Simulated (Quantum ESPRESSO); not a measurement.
```
WO3
1.0
    3.80620     0.00000     0.00000
    0.00000     3.80620     0.00000
    0.00000     0.00000     3.80620
W O
1 3
Direct
  0.00000   0.00000   0.00000
  0.00000   0.00000   0.50000
  0.50000   0.00000   0.00000
  0.00000   0.50000   0.00000
```
Geometry: a computed entry of the Materials Project; it was not checked against measured cells. It is WO3 in Pm-3m; whether this form has been observed was not checked. Stability against distortions was not tested. The run has no spin polarisation.

A lattice sum over point charges, one formal value an element (W +6, O -2), with no Sternheimer factor, costs far less than a self-consistent run. Taken along the main axis of each site's self-consistent tensor, it gives:

| site | V along that axis, point charges (a.u.) |
|---|---|
| O (atoms 2, 3, 4) | 0.438 |

### Question
How do the values of the PAW reconstruction of the field gradient on a scalar-relativistic PBE ground state (a modified build of Quantum ESPRESSO, JTH datasets) compare?

### Answer
| site | Vzz, PAW (a.u.) | PAW over point charges |
|---|---|---|
| O | 0.299 | 0.7 |
  Cores are frozen. Against all-electron runs on small test molecules, this scheme's |Vzz| missed by −2 to +6 % on O.
